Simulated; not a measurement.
B:
```
CELL_PARAMETERS angstrom
      1.44904    -4.19198     0.00000
      1.44904     4.19198     0.00000
      0.00000     0.00000    26.00000
ATOMIC_POSITIONS crystal
  B  0.79494 0.20506 0.50000
  B  0.59620 0.40380 0.50000
  B  0.40380 0.59620 0.50000
  B  0.20506 0.79494 0.50000
```
The layer is periodic in x and y and isolated along z.

Relaxed with r²SCAN+D4. Special points in fractions of this cell's reciprocal vectors: Γ (0.000, 0.000, 0.000); X (-0.280, -0.280, 0.000); A1 (0.280, -0.720, 0.000); Y (0.500, -0.500, 0.000).

Q: List the band energies nearest the Fermi level at these points for the unnamed program at the r²SCAN+D4 level (PAW).

A: In eV from the Fermi level; about four levels below and three above (degenerate sets whole), none deeper than 8.9 eV; … stands for higher levels left out; points with the same levels are listed once.

| k | below | above |
|---|---|---|
| Γ | -8.00 -7.29 -5.36 -4.98 | 0.87 3.19 4.08 |
| X | -4.43 -3.62 -0.86 -0.36 | 2.60 … |
| Y | -5.43 -4.37 -3.01 -1.30 | 2.25 3.62 … |

Space group Cmmm (χ3 borophene-type). The layer was typed in or built on a layer type; whether it exists free-standing was not checked. It is flat by the symmetry kept. Symmetry was held in the r²SCAN+D4 relaxation; whether a distortion lowers the energy is not shown.

Potentials: the later of the program's two PAW sets.
